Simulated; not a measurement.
## NaLiCl and its competing phases

Theory: DFT PBE, scalar-relativistic, plane waves, PAW. Settings: cutoff 420 eV, Γ-centred meshes spaced at most about 0.3 Å⁻¹, and about 0.25 Å⁻¹ or finer for metals (2π included), Gaussian smearing. No spin polarisation.

The zero of energy is the elements' standard structures at the same level (Cl₂ as a molecule); no fitted shifts are applied.

All energies are static (0 K, no zero-point motion). No dispersion correction is applied, so the spacing and binding between layers, chains or molecules are poorly described (NaLiCl P6_3mc).

The competitors are the elements and 5 reference phases of this chemical system (from databases or known types: LiCl, Na2Cl, Na3Li, NaCl, NaLi3), relaxed at the same level; other known phases may be missing.

The candidate was reached from: 4-connected net, two elements alternating, guests in its cages.

```cif
data_structure
_symmetry_space_group_name_H-M 'P6_3mc'
_symmetry_Int_Tables_number 186
_cell_length_a 3.7007
_cell_length_b 3.7007
_cell_length_c 12.7311
_cell_angle_alpha 90.000
_cell_angle_beta 90.000
_cell_angle_gamma 120.000
_cell_volume 151.00
loop_
_atom_site_label
_atom_site_type_symbol
_atom_site_symmetry_multiplicity
_atom_site_Wyckoff_symbol
_atom_site_fract_x
_atom_site_fract_y
_atom_site_fract_z
_atom_site_occupancy
Na1 Na 2 b 0.66667 0.33333 0.05921 1
Li1 Li 2 a 0.00000 0.00000 0.30042 1
Cl1 Cl 2 b 0.66667 0.33333 0.39036 1
```

Q: Where does it stand against these competitors?

A: Not stable. Its formation energy is -1.128 eV/atom. The lowest competing mixture at this composition is this:

```json
{"phase": "Na", "space group": "-", "source": "element", "share of atoms": "0.3333", "ΔE_f (eV/atom)": "-0.0014"}
{"phase": "LiCl", "space group": "P6_3mc (No. 186)", "source": "Materials Project", "share of atoms": "0.6667", "ΔE_f (eV/atom)": "-1.878"}
```

The lowest database cell of Na (-0.0014) lies slightly below the reference, hence the non-zero entry.

The mixture lies at -1.253 eV/atom, and the candidate lies 125 meV/atom above it (124 meV/atom from unrounded values). The candidate matches no cell in the subsets of the Crystallography Open Database and the Materials Project at hand. It is metastable at best. Checks: no imaginary mode on a 2×2×1 q mesh.
